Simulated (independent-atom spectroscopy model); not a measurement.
Simulated: specular X-ray reflectivity by Parratt recursion with Névot-Croce roughness and Henke factors; no beam divergence or background; θ is the grazing angle of incidence, not 2θ. Photon energy 8047.8 eV (λ = 1.5406 Å).

Q: A film of TiO₂ lies on Si (density 2.33 g/cm³, roughness 0.32 nm). What thickness, density and surface roughness give this curve?

(θ (°), log₁₀ R): (0.100, -0.02), (0.150, -0.03), (0.200, -0.04), (0.250, -0.10), (0.300, -0.34), (0.350, -1.44), (0.400, -1.36), (0.450, -1.52), (0.500, -2.27), (0.550, -2.28), (0.600, -2.10), (0.650, -2.41), (0.700, -3.06), (0.750, -2.79), (0.800, -2.66), (0.850, -2.94), (0.900, -3.52), (0.950, -3.25), (1.000, -3.08), (1.050, -3.31), (1.100, -3.85), (1.150, -3.66), (1.200, -3.43), (1.250, -3.59), (1.300, -4.08), (1.350, -4.03), (1.400, -3.75), (1.450, -3.82), (1.500, -4.24), (1.550, -4.36), (1.600, -4.04), (1.650, -4.03), (1.700, -4.37), (1.750, -4.64), (1.800, -4.32), (1.850, -4.24), (1.900, -4.48), (1.950, -4.84), (2.000, -4.60), (2.050, -4.44)

A: The curve was made with thickness 20.6 nm, density 4.11 g/cm³ and roughness 0.11 nm. In a fit the fringe spacing fixes the thickness, the fringe contrast, and the critical angle where the film's is the higher one, the density, and the decay at high angle the roughness. Three successive clear minima on this grid, from 1.55° to 1.95°, give λ/(2Δsin θ) ≈ 22 nm without a refraction correction.
